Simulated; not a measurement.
Crystals of one structure type (rock salt) and one family of elements, relaxed and computed with DFT-PBEsol with PAW potentials; HSE06 gaps on those cells.

| crystal | gap (eV) | HSE06 gap (eV) |
|---|---|---|
| NaI | 3.59 | 4.77 |
| KI | 3.87 | 5.03 |
| RbBr | 4.22 | 5.54 |
| CsCl | 4.89 | ? |
| LiBr | 4.98 | 6.39 |
| KF | 6.15 | 8.30 |
| LiF | 9.05 | 11.54 |

Fit a straight line to E_g(HSE06) against E_g and predict the withheld value.

Least squares on the 6 shown rows: E_g(HSE06) = 1.262 × E_g + (0.227), with a scatter of 0.15. For CsCl this gives 6.40. The run itself gave 6.28, within the scatter.

Not the usual ambient phase: CsCl, rock salt. All cells were relaxed under the symmetry of their starts (and spin orders); stability against distortions was not tested throughout. Scalar-relativistic: spin–orbit coupling is off unless named, which matters more the heavier the elements.

Potentials: the later of the program's two PAW sets.
